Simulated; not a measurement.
Geometry optimisation: input, command and trajectory.

```yaml
crystal:
  lattice:
    - [3.5967329213, 0.0, 0.0]
    - [-1.7983664607, 3.1148620804, 0.0]
    - [0.0, 0.0, 8.4790855866]
  atoms:
    - { symbol: Te, position: [0.3333333333, 0.6666666667, 0.7895729964] }
    - { symbol: Te, position: [0.3333333333, 0.6666666667, 0.2104270036] }
    - { symbol: Mo, position: [0.0, 0.0, 0.0] }
    - { symbol: Na, position: [0.6666666667, 0.3333333333, 0.5] }
basis:
  ecutwfc: 420
kpoints:
  mp_grid: { grid: [12, 12, 4] }
hamiltonian:
  xc: pbe
  dispersion: d3bj
scf:
  occupations: { method: gaussian, width: 0.1 }
output:
  forces: true
  stress: true
  eigenvalues: true
relax:
  adjacent_minimum: "off"
  f_tol: 0.025
  max_steps: 70
  cell: { stress_tol: 0.12 }
```

```bash
dft run input.yaml --threads 2 --pin off --max-ram 5120MiB --backend cpu --events-out ev --progress --plain --runs-dir out
```

These are results of an electronic-structure code, DFT PBE+D3(BJ), scalar-relativistic, plane waves, PAW, not measurements.

Of 4 frames 4 are shown, positions in Å and forces in eV/Å; the SCF threshold varies from step to step. Steps run on the plane waves of an earlier cell, with a Pulay correction in the pressure. The basis is chosen afresh for the last frame, the zero of the energies, and can be on the way; energy and pressure step there, also at an unchanged geometry.

```xyz
4
Lattice="3.5967 0.0000 0.0000 -1.7984 3.1149 0.0000 0.0000 0.0000 8.4791" Properties=species:S:1:pos:R:3:forces:R:3 pbc="T T T" step=1 free_energy_over_end_meV_per_atom=0.61 pressure_GPa=0.07
Te    0.0000    2.0766    6.6949    0.0000    0.0000   -0.0640
Te    0.0000    2.0766    1.7842    0.0000    0.0000    0.0640
Mo    0.0000    0.0000    0.0000    0.0000    0.0000    0.0000
Na    1.7984    1.0383    4.2395    0.0000    0.0000    0.0000
4
Lattice="3.5740 0.0000 0.0000 -1.7870 3.0951 0.0000 0.0000 0.0000 8.5546" Properties=species:S:1:pos:R:3:forces:R:3 pbc="T T T" step=2 free_energy_over_end_meV_per_atom=0.45 pressure_GPa=-0.45
Te    0.0000    2.0634    6.7394    0.0000    0.0000    0.1470
Te    0.0000    2.0634    1.8153    0.0000    0.0000   -0.1470
Mo    0.0000    0.0000    0.0000    0.0000    0.0000    0.0000
Na    1.7870    1.0317    4.2773    0.0000    0.0000    0.0000
4
Lattice="3.5773 0.0000 0.0000 -1.7887 3.0981 0.0000 0.0000 0.0000 8.5361" Properties=species:S:1:pos:R:3:forces:R:3 pbc="T T T" step=3 free_energy_over_end_meV_per_atom=-0.01 pressure_GPa=-0.01
Te    0.0000    2.0654    6.7346    0.0000    0.0000    0.0140
Te    0.0000    2.0654    1.8014    0.0000    0.0000   -0.0140
Mo    0.0000    0.0000    0.0000    0.0000    0.0000    0.0000
Na    1.7887    1.0327    4.2680    0.0000    0.0000    0.0000
4
Lattice="3.5773 0.0000 0.0000 -1.7887 3.0981 0.0000 0.0000 0.0000 8.5361" Properties=species:S:1:pos:R:3:forces:R:3 pbc="T T T" step=4 free_energy_over_end_meV_per_atom=0.00 pressure_GPa=-0.01
Te    0.0000    2.0654    6.7346    0.0000    0.0000    0.0140
Te    0.0000    2.0654    1.8014    0.0000    0.0000   -0.0140
Mo    0.0000    0.0000    0.0000    0.0000    0.0000    0.0000
Na    1.7887    1.0327    4.2680    0.0000    0.0000    0.0000
```

The run took 15 s on 2 threads of Intel(R) Xeon(R) Platinum 8488C (Sapphire Rapids) (shared host), peak memory 0.54 GiB.

 An atom lies near a switch of its D3 coefficient C6 between reference coordination numbers, so the dispersion energy changes steeply there and can make or shift the minimum.